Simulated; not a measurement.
**Ra2BrN (space group R-3m, from a cell of Ba2BrN)**

Method: PBE, scalar-relativistic; no spin polarisation; PAW, 600 eV, 10×10×10 k-mesh, Gaussian smearing of 0.05 eV; PAW files: the program's generated set soft_2.

```
Ra Br N
1.0
     2.14089    1.23604    8.24061
    -2.14089    1.23604    8.24061
     0.00000   -2.47209    8.24061
Ra Br N
2 1 1
Cartesian
  0.0000 0.0000 5.6490
  0.0000 0.0000 19.0728
  0.0000 0.0000 0.0000
  0.0000 0.0000 12.3609
```

The start was a prototype's sites filled with these elements, not a measured cell.

Problem. Which orbitals make up the states within about 0.6 eV of the valence edge?

Solution. N 2p 92 % (shares among the projected shells); the gap is 0.64 eV. The projected shells catch only 33 % of the states at the conduction edge, which lie mostly on empty orbitals that aren't projected.

Density of states (tetrahedra, averaged over 0.5 eV; states/eV per cell of 4 atoms; energy in eV from the Fermi level; projections on Löwdin-orthogonalised atomic orbitals, summed over sites):

| E | total | Br 4p | N 2p | Ra 7s | Ra 6p | N 2s |
| --- | --- | --- | --- | --- | --- | --- |
| -4.60 | 4.8 | 4.2 | 0.0 | 0.3 | 0.1 | 0.0 |
| -4.10 | 4.2 | 3.9 | 0.0 | 0.1 | 0.1 | 0.0 |
| -3.60 | 3.0 | 3.0 | 0.0 | 0.0 | 0.0 | 0.0 |
| -3.10 | 0.0 | 0.0 | 0.0 | 0.0 | 0.0 | 0.0 |
| -2.60 | 0.0 | 0.0 | 0.0 | 0.0 | 0.0 | 0.0 |
| -2.10 | 0.0 | 0.0 | 0.0 | 0.0 | 0.0 | 0.0 |
| -1.60 | 1.2 | 0.0 | 0.8 | 0.2 | 0.0 | 0.0 |
| -1.10 | 5.1 | 0.1 | 3.8 | 0.6 | 0.1 | 0.0 |
| -0.60 | 5.6 | 0.0 | 4.7 | 0.1 | 0.2 | 0.0 |
| -0.10 | 0.0 | 0.0 | 0.0 | 0.0 | 0.0 | 0.0 |
| 0.40 | 0.0 | 0.0 | 0.0 | 0.0 | 0.0 | 0.0 |
| 0.90 | 0.6 | 0.0 | 0.0 | 0.1 | 0.0 | 0.0 |
| 1.40 | 2.2 | 0.0 | 0.1 | 0.2 | 0.0 | 0.0 |
| 1.90 | 1.7 | 0.0 | 0.1 | 0.2 | 0.0 | 0.0 |
| 2.40 | 3.0 | 0.0 | 0.2 | 0.5 | 0.0 | 0.0 |
| 2.90 | 3.8 | 0.1 | 0.3 | 0.9 | 0.0 | 0.0 |
| 3.40 | 4.4 | 0.1 | 0.3 | 0.9 | 0.0 | 0.0 |

Formal charges Ra²⁺, Br⁻, N³⁻ balance and leave closed shells on every ion, so a band insulator is expected, and the gap is 0.64 eV.

Semilocal functionals underestimate band gaps, commonly by a third or more. No spin–orbit coupling, a notable omission for heavy elements.

Time and hardware: the PBE single point behind this (4 atoms in its input) took 55 s on 2 threads (processor not recorded). The program was a development build.
